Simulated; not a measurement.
The relaxed structure here is a generated cell of Cu2Te: the first start was made by placing the elements on the sites of a structure type, and the end was not matched to a known phase here, so it may be hypothetical.

The end point of a relaxation of Cu2Te. All values below come from r2SCAN (plane waves to 500 eV, PAW, scalar-relativistic).

```xyz
12
Lattice="11.0233 0.0000 0.0000 0.0000 4.2807 0.0000 0.0000 0.0000 4.5121" Properties=species:S:1:pos:R:3 pbc="T T T"
Te     9.4264     1.0702     1.4032
Te     3.9147     1.0702     0.8529
Te     1.5970     3.2105     3.1089
Te     7.1087     3.2105     3.6592
Cu     6.8304     1.0702     0.6998
Cu     1.3187     1.0702     1.5562
Cu     4.1930     3.2105     3.8122
Cu     9.7046     3.2105     2.9559
Cu     5.4917     1.0702     2.9635
Cu    11.0033     1.0702     3.8046
Cu     5.5317     3.2105     1.5486
Cu     0.0200     3.2105     0.7075
```

Question: Determine the symmetry and give the standard cell with its independent sites.

Answer: Space group Pnma (No. 62); a = 11.023 Å, b = 4.281 Å, c = 4.512 Å, α = β = γ = 90.00°

```csv
atom,site,symmetry,x,y,z
Te,4c,.m.,0.3551,0.2500,0.1890
Cu,4c,.m.,0.1196,0.2500,0.3449
Cu,4c,.m.,0.0018,0.7500,0.1568
```

Question: Give the shortest distances between elements (the closest pairs, up to four, under 3.6 Å).

Answer: Cu–Cu 2.57 Å; Cu–Te 2.63 Å.

```yaml
volume_per_atom: 17.74 Å³
band_gap: zero (metallic)
Density of states at the Fermi level: about 0.080 states/eV/atom (0.05 eV Fermi–Dirac broadening, 4×9×8 k-mesh)
```

No spin polarisation in the result.

The run could not lose the symmetry of its start: the end is stationary, and may be a saddle point rather than a minimum.
